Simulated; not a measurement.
A starting guess for GaN:

```
CELL_PARAMETERS angstrom
      2.79423     0.00000     0.00000
     -1.39712     2.41988     0.00000
      0.00000     0.00000     2.72703
ATOMIC_POSITIONS crystal
  Ga 0.00000 0.00000 0.00000
  N  0.66667 0.33333 0.50000
```

**Question.** What pressure does plane-wave PAW r²SCAN find here?

**Answer.** 15.3 GPa.

**Question.** Cell and atoms are relaxed under the start's symmetry. What changes?

**Answer.** The volume grows by 7.5 % and the energy changes by -99 meV/atom; space group P-6m2. Structure at the end of this first relaxation, on a coarse k-mesh:
```
CELL_PARAMETERS angstrom
      2.93767     0.00000     0.00000
     -1.46883     2.54409     0.00000
      0.00000     0.00000     2.65135
ATOMIC_POSITIONS crystal
  Ga 0.00000 0.00000 0.00000
  N  0.66667 0.33333 0.50000
```

A made-up cell: these elements were put on the sites of a structure type; neither database checked (COD, Materials Project) lists it. It is not the phase usual at ambient conditions (space group No. 186, 216). The r²SCAN relaxation kept the symmetry of its start; whether a distortion lowers the energy is not shown.

Potentials: the earlier of the program's two PAW sets. The files were generated under PBE; for other functionals the program regenerates the frozen cores, and for LDA and PBEsol the local potential too.
